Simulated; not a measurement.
## MgTl (CsCl type): frozen-phonon scan

MgTl (CsCl type)

```yaml
crystal:
  lattice:
    - [7.38520, 0.00000, 0.00000]
    - [3.69260, 3.69260, 0.00000]
    - [0.00000, 0.00000, 3.69260]
  atoms:
    - { symbol: Mg, position: [0.00000, 0.00000, 0.00000] }
    - { symbol: Mg, position: [0.50000, 0.00000, 0.00000] }
    - { symbol: Tl, position: [0.00000, 0.50000, 0.50000] }
    - { symbol: Tl, position: [0.50000, 0.50000, 0.50000] }
```

A phonon eigenvector at M = (0.5, 0.5, 0.0) is frozen into this cell: atom i moves by Q times the vector below, so Q is the largest atomic displacement, in Å. The cell is held. (q is in reciprocal vectors of the primitive cell; the cell shown is doubled to hold the pattern.)

```
atom      x      y       z
----  -----  -----  ------
Mg1   0.000  0.000  -1.000
Mg2   0.000  0.000   1.000
```

Atoms not listed stay in place.

All values below come from PBE (plane waves to 420 eV, PAW, scalar-relativistic). k mesh 13×13×13 (Γ-centred), Fermi-Dirac smearing 0.05 eV. Energies are smeared free energies. With partly filled bands, energies and forces of such displacements shift with the k mesh and the smearing. MgTl was relaxed with its symmetry unable to fall. Spin-orbit coupling is left out, though Tl is heavy. The zero of ΔE is the undisplaced structure.

```tsv
Q (Å)	ΔE (meV/cell)	−dE/dQ from forces (eV/Å)
-0.100	14.7	0.295
-0.083	10.2	0.246
-0.067	6.6	0.197
-0.050	3.7	0.148
-0.033	1.6	0.098
-0.017	0.4	0.049
0.000	0.0	0.000
0.017	0.4	-0.049
0.033	1.6	-0.098
0.050	3.7	-0.148
0.067	6.6	-0.197
0.083	10.2	-0.246
0.100	14.7	-0.295
```

What the scan shows:

The energy at Q = 0.100 Å comes out as 14.7 meV/cell. Space group of the distorted cell: P4/nmm (No. 129), lowered from Pm-3m. Symmetry of the curve: even: the same for both signs. Shape of the curve: a single well with its minimum at or next to zero displacement. Harmonic wavenumber from the curvature (finite differences): 129 cm⁻¹. Wavenumber by perturbation theory (DFPT, on another k mesh): 128 cm⁻¹.

(For displaced atoms, the force is minus the slope of the energy, and its curvature is a force constant, which sets phonon frequencies.)
